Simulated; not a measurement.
# Vacancy hop by nudged elastic band: Te₂Pd

Run with:

```bash
dft run input.yaml --threads 4 --pin off --max-ram 8192MiB --backend cpu --events-out ev --progress --plain --runs-dir out
```

Input:

```yaml
crystal:
  lattice:
    - [4.03828217, 6.9945099, 0.0]
    - [-4.038282, 6.9945098, 0.0]
    - [0.0, 0.0, 10.26213]
  atoms:
    - { symbol: Pd, position: [-0.00031212, -0.00221161, 0.00219795] }
    - { symbol: Te, position: [0.16880667, 0.16621497, 0.12716941] }
    - { symbol: Te, position: [0.33492699, 0.33034085, 0.37256044] }
    - { symbol: Te, position: [0.165921, 0.16411249, 0.62102602] }
    - { symbol: Te, position: [0.33419373, 0.3288949, 0.87772339] }
    - { symbol: Pd, position: [0.00151707, 0.49430144, -0.00240466] }
    - { symbol: Te, position: [0.16162651, 0.67086536, 0.12776297] }
    - { symbol: Te, position: [0.33750179, 0.8330512, 0.3736588] }
    - { symbol: Pd, position: [-0.00205757, 0.50450695, 0.50278053] }
    - { symbol: Te, position: [0.16864588, 0.66831418, 0.6195006] }
    - { symbol: Te, position: [0.33287636, 0.83473643, 0.87644949] }
    - { symbol: Pd, position: [0.50148908, 0.00341993, 0.00342839] }
    - { symbol: Te, position: [0.66344946, 0.16883053, 0.1248198] }
    - { symbol: Te, position: [0.83260208, 0.3348414, 0.37518988] }
    - { symbol: Pd, position: [0.49686601, 0.00166446, 0.50130271] }
    - { symbol: Te, position: [0.67093363, 0.16562862, 0.6242726] }
    - { symbol: Te, position: [0.83101385, 0.33377282, 0.87182983] }
    - { symbol: Pd, position: [0.50389956, 0.49536222, 0.00070421] }
    - { symbol: Te, position: [0.66673481, 0.67016673, 0.12808589] }
    - { symbol: Te, position: [0.83343826, 0.83249947, 0.37579912] }
    - { symbol: Pd, position: [0.50099923, 0.49987054, 0.49804119] }
    - { symbol: Te, position: [0.6655424, 0.66813617, 0.62435579] }
    - { symbol: Te, position: [0.83093142, 0.83356461, 0.87383028] }
kpoints:
  mp_grid: { grid: [2, 2, 2] }
magnetization:
  spin_polarized: false
scf:
  occupations: { method: fermi_dirac, width: 0.1 }
hamiltonian:
  pseudopotentials: { kind: paw }
  xc: pbe
basis:
  ecutwfc: 420
neb:
  images: 3
  relax_end_points: true
  climbing: true
  f_tol: 0.1
  max_iterations: 40
  order_check: false
  final_atoms:
    - { symbol: Pd, position: [-0.00031212, -0.00221161, 0.00219795] }
    - { symbol: Te, position: [0.16880667, 0.16621497, 0.12716941] }
    - { symbol: Te, position: [0.33492699, 0.33034085, 0.37256044] }
    - { symbol: Te, position: [0.165921, 0.16411249, 0.62102602] }
    - { symbol: Te, position: [0.33419373, 0.3288949, 0.87772339] }
    - { symbol: Pd, position: [0.00151707, 0.49430144, -0.00240466] }
    - { symbol: Te, position: [0.16162651, 0.67086536, 0.12776297] }
    - { symbol: Te, position: [0.33750179, 0.8330512, 0.3736588] }
    - { symbol: Pd, position: [-0.00205757, 0.50450695, 0.50278053] }
    - { symbol: Te, position: [0.16864588, 0.66831418, 0.6195006] }
    - { symbol: Te, position: [0.33287636, 0.83473643, 0.87644949] }
    - { symbol: Pd, position: [0.50148908, 0.00341993, 0.00342839] }
    - { symbol: Te, position: [0.66344946, 0.16883053, 0.1248198] }
    - { symbol: Te, position: [0.83260208, 0.3348414, 0.37518988] }
    - { symbol: Pd, position: [0.00085526, -0.00320196, 0.4975738] }
    - { symbol: Te, position: [0.67093363, 0.16562862, 0.6242726] }
    - { symbol: Te, position: [0.83101385, 0.33377282, 0.87182983] }
    - { symbol: Pd, position: [0.50389956, 0.49536222, 0.00070421] }
    - { symbol: Te, position: [0.66673481, 0.67016673, 0.12808589] }
    - { symbol: Te, position: [0.83343826, 0.83249947, 0.37579912] }
    - { symbol: Pd, position: [0.50099923, 0.49987054, 0.49804119] }
    - { symbol: Te, position: [0.6655424, 0.66813617, 0.62435579] }
    - { symbol: Te, position: [0.83093142, 0.83356461, 0.87383028] }
```

Origin of the cell: a database entry, scaled a little.

The cell is 2×2×2 cells of Te2Pd with one Pd taken out; atom 15 (Pd) hops into the empty site, 4.03 Å away before the end points are relaxed. All atoms were shaken by about 0.02 Å first.

Output (shortened):

```
Warning: neb: disabling space-group detection — the band's intermediate images generally break the endpoint symmetry, so no spatial operation reduces the k-mesh or symmetrises the density, ex […]
Pseudopotentials: kind: paw
Pseudopotential: Pd, paw, valence charge 18, recommended cutoff 420 eV (normal), Pd.paw
Pseudopotential: Te, paw, valence charge 16, recommended cutoff 420 eV (normal), Te.paw
Functional definition: PBE
  exchange = pbe_x(kappa = kappa, mu = beta*pi^2/3)
  correlation = pbe_c(beta = beta)
parallel-image band execution: 3 concurrent image workers
NEB image 0
Crystal: 23 atoms, lattice volume = 579.724 Å³
Basis set: ecut = 420 eV, 11333 PW (Γ), exchange–correlation on 108×108×144 points (8 copies of the dense FFT grid, shifted against one another)
Bands: 230, of which v1, the nominal top of the filled ones, is band 191 counted from 1 (190 counted from 0)
[… 6 lines left out …]
Initial density: superposition of atomic densities (neutral atoms: chi_scale 0, normalization atom), corrected by the library's trained network
Functional: x = pbe(κ = 0.804, μ = 0.219515), c = pbe(β = 0.066725)
SCF iter   1: F=—  HF=-160494.665402 eV  Δρ=2.98e-3  dr2=8.95e-2  defer=121
SCF iter   2: F=—  HF=-160494.671199 eV  Δρ=1.95e-3  dr2=2.47e-2  defer=141
SCF iter   3: F=—  HF=-160494.667276 eV  Δρ=7.34e-4  dr2=4.10e-3  defer=141
SCF iter   4: F=—  HF=-160494.666506 eV  Δρ=1.48e-4  dr2=2.20e-4  defer=141
SCF iter   5: F=—  HF=-160494.666529 eV  Δρ=3.68e-5  dr2=1.61e-5  defer=141
SCF iter   6: F=—  HF=-160494.666905 eV  Δρ=1.03e-5  dr2=7.95e-7  defer=141
SCF iter   7: F=-160494.666906 eV  HF=-160494.666906 eV  Δρ=3.37e-6  dr2=8.66e-8
NEB iter   1: max|band force component| = 2.680e1 eV/Å  barrier→ = 17.1949 eV  barrier← = 17.1768 eV  Δτ_max = 0.2000 Å  (49 SCF iters)
NEB iter   2: max|band force component| = 1.219e1 eV/Å  barrier→ = 7.6187 eV  barrier← = 7.6005 eV  Δτ_max = 0.1970 Å  (27 SCF iters)
NEB iter   3: max|band force component| = 5.983e0 eV/Å  barrier→ = 4.2594 eV  barrier← = 4.2412 eV  Δτ_max = 0.2000 Å  (28 SCF iters)
NEB iter   4: max|band force component| = 2.712e0 eV/Å  barrier→ = 2.8624 eV  barrier← = 2.8443 eV  Δτ_max = 0.1878 Å  (26 SCF iters)
NEB iter   5: max|band force component| = 7.637e-1 eV/Å  barrier→ = 2.2932 eV  barrier← = 2.2750 eV  Δτ_max = 0.2000 Å  (24 SCF iters)
NEB iter   6: max|band force component| = 7.211e-1 eV/Å  barrier→ = 2.0792 eV  barrier← = 2.0610 eV  Δτ_max = 0.1946 Å  (24 SCF iters)
NEB iter   7: max|band force component| = 7.022e-1 eV/Å  barrier→ = 2.0587 eV  barrier← = 2.0405 eV  Δτ_max = 0.1014 Å  (24 SCF iters)
NEB iter   8: max|band force component| = 9.360e-1 eV/Å  barrier→ = 2.0660 eV  barrier← = 2.0478 eV  Δτ_max = 0.0502 Å  (22 SCF iters)
NEB iter   9: max|band force component| = 5.616e-1 eV/Å  barrier→ = 1.9160 eV  barrier← = 1.8978 eV  Δτ_max = 0.1013 Å  (22 SCF iters)
NEB iter  10: max|band force component| = 6.078e-1 eV/Å  barrier→ = 1.9198 eV  barrier← = 1.9016 eV  Δτ_max = 0.0501 Å  (23 SCF iters)
[… 9 lines left out …]
NEB iter  20: max|band force component| = 3.418e-1 eV/Å  barrier→ = 1.7603 eV  barrier← = 1.7421 eV  CI = image 2  Δτ_max = 0.1962 Å  (23 SCF iters)
NEB iter  21: max|band force component| = 9.612e-1 eV/Å  barrier→ = 1.7955 eV  barrier← = 1.7773 eV  CI = image 3  Δτ_max = 0.2000 Å  (23 SCF iters)
NEB iter  22: max|band force component| = 6.593e-1 eV/Å  barrier→ = 1.9181 eV  barrier← = 1.8999 eV  CI = image 3  Δτ_max = 0.2000 Å  (24 SCF iters)
NEB iter  23: max|band force component| = 3.371e-1 eV/Å  barrier→ = 1.9055 eV  barrier← = 1.8873 eV  CI = image 3  Δτ_max = 0.1984 Å  (22 SCF iters)
NEB iter  24: max|band force component| = 1.966e-1 eV/Å  barrier→ = 1.9029 eV  barrier← = 1.8848 eV  CI = image 3  Δτ_max = 0.1999 Å  (20 SCF iters)
NEB iter  25: max|band force component| = 3.693e-1 eV/Å  barrier→ = 1.9266 eV  barrier← = 1.9084 eV  CI = image 3  Δτ_max = 0.1001 Å  (22 SCF iters)
NEB iter  26: max|band force component| = 2.288e-1 eV/Å  barrier→ = 1.8949 eV  barrier← = 1.8768 eV  CI = image 3  Δτ_max = 0.0997 Å  (21 SCF iters)
NEB iter  27: max|band force component| = 1.550e-1 eV/Å  barrier→ = 1.8798 eV  barrier← = 1.8616 eV  CI = image 3  Δτ_max = 0.1965 Å  (22 SCF iters)
NEB iter  28: max|band force component| = 2.253e-1 eV/Å  barrier→ = 1.8573 eV  barrier← = 1.8391 eV  CI = image 3  Δτ_max = 0.0997 Å  (22 SCF iters)
NEB iter  29: max|band force component| = 6.223e-2 eV/Å  barrier→ = 1.8443 eV  barrier← = 1.8261 eV  CI = image 3  Δτ_max = 0.0000 Å  (21 SCF iters)
--- NEB band (5 images, 29 band iterations, 700 SCF iterations, 99 more in tests of the images' electronic states and relaxations of end points) ---
  forward barrier  = 1.844302 eV
  backward barrier = 1.826135 eV
  lagrangian_above_aufbau_ev (what the smearing adds, to first order; not taken off the barriers): saddle image -0.205001 eV, end points -0.148811 and -0.196730 eV
  climbing image's point = of an order that was not read
  energies are F+E_penalty+E_count in eV, relative to image 0
  image     s (Å)  Δ vs image 0  max|band force component| (eV/Å)
      0    0.0000      0.000000                                 —
      1    1.5105      1.547811                          6.223e-2
      2    3.0214      1.671924                          5.277e-2
  *   3    4.5367      1.844302                          5.011e-2
      4    6.8562      0.018166                                 —
```

The converged band:

```
image  path over all atoms (Å)  ΔF (eV)  Pd x     y  z (Å)
    0                     0.00    0.000  2.02  3.50   5.13
    1                     1.51    1.548  1.91  2.63   5.67
    2                     3.02    1.672  1.84  1.30   6.25
    3                     4.54    1.844  1.30  0.80   6.06
    4                     6.86    0.018  0.00  0.00   5.13
```

Highest image (3), forces in eV/Å:

```xyz
23
Lattice="4.038 6.995 0.000 -4.038 6.995 0.000 0.000 0.000 10.262" Properties=species:S:1:pos:R:3:forces:R:3 pbc="T T T" image=3
Pd   -0.075   -0.007   -0.038   -0.012    0.000   -0.009
Te   -0.009    2.315    1.314   -0.011   -0.010    0.000
Te   -0.207    4.627    3.647   -0.005    0.012    0.021
Te   -0.202    2.764    6.613    0.049    0.033   -0.019
Te   -0.001    4.737    8.954   -0.001   -0.011   -0.024
Pd   -2.027    3.529   -0.058    0.031   -0.005   -0.024
Te   -2.044    5.829    1.538    0.016    0.006   -0.018
Te   -2.010    8.166    3.549   -0.009    0.007    0.026
Pd   -2.243    3.422    5.007    0.040   -0.003    0.016
Te   -1.747    5.511    6.572   -0.021   -0.022    0.037
Te   -2.125    8.137    8.896    0.013    0.011   -0.020
Pd    2.028    3.488   -0.030   -0.016   -0.017    0.009
Te    1.997    5.820    1.331    0.007   -0.006    0.005
Te    1.893    8.154    3.594    0.011   -0.025    0.036
Pd    1.298    0.802    6.058   -0.019   -0.008   -0.012
Te    2.682    6.301    5.937    0.052    0.000   -0.043
Te    1.871    8.175    8.748   -0.024    0.018    0.046
Pd   -0.071    7.042    0.055   -0.004    0.000   -0.020
Te    0.089    9.394    1.384   -0.015    0.012    0.004
Te   -0.528   11.302    3.962   -0.016    0.017   -0.022
Pd    0.021    6.910    5.044   -0.050    0.015    0.003
Te   -0.037    9.174    6.541   -0.013   -0.022    0.012
Te   -0.037   11.687    8.846   -0.001   -0.002   -0.001
```

Barrier of this path: 1.84 eV forwards, 1.83 eV backwards, after 29 band iterations.

Caveats: no spin-orbit coupling, though heavy elements are present; the highest image isn't shown to be the top of the path; the k mesh is coarse if the cell is a metal; a small cell with a neutral vacancy and no spin, whose shape can make like sites unlike; the cell is held at a rescaled volume, and strain moves barriers; the hop was drawn among near neighbours and need not be the easiest path; few images and a loose tolerance, and neither the top nor the ends were tested for their order.

Time: 29 min on 4 threads of Intel(R) Xeon(R) Platinum 8488C (Sapphire Rapids), with other jobs on the host, peak memory 4.7 GiB, from the program's own first density.
